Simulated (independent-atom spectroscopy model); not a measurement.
**X-ray reflectivity of GaAs / SrTiO₃**

Calculated: specular X-ray reflectivity by Parratt recursion with Névot-Croce roughness and Henke factors; no beam divergence or background; θ is the grazing angle of incidence, not 2θ. Photon energy 10000 eV; layers from the top.

```csv
layer,density (g/cm³),thickness (nm),roughness of its top (nm)
GaAs,4.78,19.7,0.17
SrTiO₃,5.12,substrate,0.48
```

```tsv
θ (°)	log₁₀ R
0.09	-0.01
0.13	-0.01
0.17	-0.02
0.21	-0.04
0.25	-0.89
0.29	-0.97
0.33	-1.58
0.37	-2.01
0.41	-1.92
0.45	-2.11
0.49	-2.54
0.53	-2.67
0.57	-2.59
0.61	-2.72
0.65	-3.05
0.69	-3.20
0.73	-3.10
0.77	-3.15
0.81	-3.40
0.85	-3.61
0.89	-3.53
0.93	-3.50
0.97	-3.67
1.01	-3.90
1.05	-3.91
1.09	-3.83
1.13	-3.91
1.17	-4.12
1.21	-4.22
1.25	-4.14
1.29	-4.15
1.33	-4.29
1.37	-4.45
1.41	-4.43
1.45	-4.39
1.49	-4.47
1.53	-4.62
1.57	-4.68
1.61	-4.63
1.65	-4.65
1.69	-4.77
1.73	-4.88
1.77	-4.86
1.81	-4.84
1.85	-4.91
1.89	-5.03
1.93	-5.07
1.97	-5.04
2.01	-5.07
2.05	-5.16
2.09	-5.24
2.13	-5.24
2.17	-5.24
2.21	-5.29
2.25	-5.38
2.29	-5.41
2.33	-5.41
2.37	-5.43
2.41	-5.50
2.45	-5.56
```

The reflectivity stays below one half from 0.25° on. Away from its ends the grid shows 10 minima deeper than 0.02 in log₁₀ R, and log₁₀ R is -5.6 at 2.45°.
